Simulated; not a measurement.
Q: LaS (rock salt, Fm-3m) is relaxed with DFT-PBE with PAW potentials. What lattice parameters of the conventional cell result?

A: a = 5.882 Å.

Q: Is it a metal or does it have a gap at this level?

A: No gap at this level.

The workflow started from an entry of the Crystallography Open Database (COD). Whether it is the stable phase at ambient conditions was not checked. Symmetry was held in the PBE relaxation; whether a distortion lowers the energy is not shown. With an odd number of electrons in the cell and no spin polarisation, the count alone makes it a metal. Spin–orbit coupling is left out wherever it is not named.

Potentials: the later of the program's two PAW sets.
